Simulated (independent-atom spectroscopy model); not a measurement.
## X-ray reflectivity of Ag / MoSe₂ / Co / SrTiO₃

Model calculation of the specular X-ray reflectivity by Parratt recursion with Névot-Croce roughness and Henke factors; no beam divergence or background; θ is the grazing angle of incidence, not 2θ. Photon energy 6930.3 eV; layers from the top.

```csv
layer,density (g/cm³),thickness (nm),roughness of its top (nm)
Ag,9.56,3.86,0.63
MoSe₂,5.95,19.6,0.28
Co,8.28,25.7,0.9
SrTiO₃,5.12,substrate,0.28
```

(θ (°), log₁₀ R): (0.070, -0.02), (0.090, -0.02), (0.110, -0.03), (0.130, -0.03), (0.150, -0.04), (0.170, -0.04), (0.190, -0.05), (0.210, -0.05), (0.230, -0.06), (0.250, -0.07), (0.270, -0.08), (0.290, -0.09), (0.310, -0.10), (0.330, -0.12), (0.350, -0.14), (0.370, -0.18), (0.390, -0.29), (0.410, -0.83), (0.430, -0.34), (0.450, -0.36), (0.470, -0.93), (0.490, -0.83), (0.510, -1.13), (0.530, -0.95), (0.550, -0.77), (0.570, -0.91), (0.590, -1.13), (0.610, -1.09), (0.630, -1.13), (0.650, -1.41), (0.670, -1.60), (0.690, -1.38), (0.710, -1.30), (0.730, -1.42), (0.750, -1.58), (0.770, -1.54), (0.790, -1.49), (0.810, -1.62), (0.830, -1.92), (0.850, -2.08)

The reflectivity stays below one half from 0.41° on. Away from its ends the grid shows 6 minima deeper than 0.02 in log₁₀ R, and log₁₀ R is -2.1 at 0.85°.
